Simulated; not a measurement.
A geometry of P away from equilibrium: the start of the relaxation of a relaxed P cell displaced along its unstable phonon at q = (½, ½, ½) of its primitive reciprocal cell (212i cm⁻¹), largest move 0.15 Å. Calculation: PBE (plane waves to 420 eV, PAW, scalar-relativistic). Γ-centred k-mesh 13×13×13 on the run's cell (coarser than for final values), Fermi–Dirac smearing 0.05 eV.

```xyz
2
Lattice="4.8984 0.0000 0.0000 2.4492 2.4492 0.0000 2.4492 0.0000 2.4492" Properties=species:S:1:pos:R:3:forces:R:3 pbc="T T T" free_energy=-1511.129 pressure_GPa=7.2
P      0.0000     0.0000    -0.1500    0.0000    0.0000    1.0596
P      2.4492     0.0000     0.1500    0.0000    0.0000   -1.0596
```

Positions in Å, forces in eV/Å, free energy of the cell in eV (comparable only within this code, potentials and settings). Largest force: 1.06 eV/Å, on P1, P2 (atoms numbered as listed); the geometry lies 0.03 eV/atom above the end of its relaxation.

No spin polarisation in the result.

The run could not lose the symmetry of its start, so the end can be a saddle point.

Of the parent cell (Pm-3m (No. 221)): The relaxed structure has the type that P is known to take under pressure; here it was relaxed at zero pressure, from a generated start.

The end of the path is a generated cell of P: the first start was made by placing the elements on the sites of a structure type, and the end was not matched to a known phase here, so it may be hypothetical. Known forms of P include space group No. 64.
